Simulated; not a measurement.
The relaxed structure here is a generated cell of Pb: the first start was made by placing the elements on the sites of a structure type, and the end was not matched to a known phase here, so it may be hypothetical. Known forms of Pb include space group No. 225.

A relaxed structure of Pb. Space group P6/mmm (No. 191), AFLOW prototype A_hP1_191_a (A_f, as in Sn). All values below come from PBE (plane waves to 420 eV, PAW, scalar-relativistic).

```cif
data_Pb
_chemical_formula_sum 'Pb1'
_space_group_name_H-M_alt 'P6/mmm'
_space_group_IT_number 191
_space_group_name_Hall '-P 6 2'
_cell_length_a 3.42106
_cell_length_b 3.42106
_cell_length_c 3.27405
_cell_angle_alpha 90.000
_cell_angle_beta 90.000
_cell_angle_gamma 120.000
loop_
_atom_site_label
_atom_site_type_symbol
_atom_site_symmetry_multiplicity
_atom_site_Wyckoff_symbol
_atom_site_fract_x
_atom_site_fract_y
_atom_site_fract_z
_atom_site_occupancy
Pb1 Pb 1 a 0.00000 0.00000 0.00000 1
```

| Quantity | Value |
|---|---|
| Volume per atom | 33.18 Å³ |
| Band gap | zero (metallic) |
| Density of states at the Fermi level | about 0.52 states/eV/atom (0.05 eV Fermi–Dirac broadening, 16×16×14 k-mesh) |
| Shortest distances | Pb–Pb 3.27 Å |
| k-mesh | 16×16×14 |

No spin polarisation in the result.

The run could not lose the symmetry of its start, so the end can be a saddle point.

It was reached from a disturbed copy of a Pm-3m (No. 221) cell (simple cubic type), against which it lies -0.09 eV/atom.
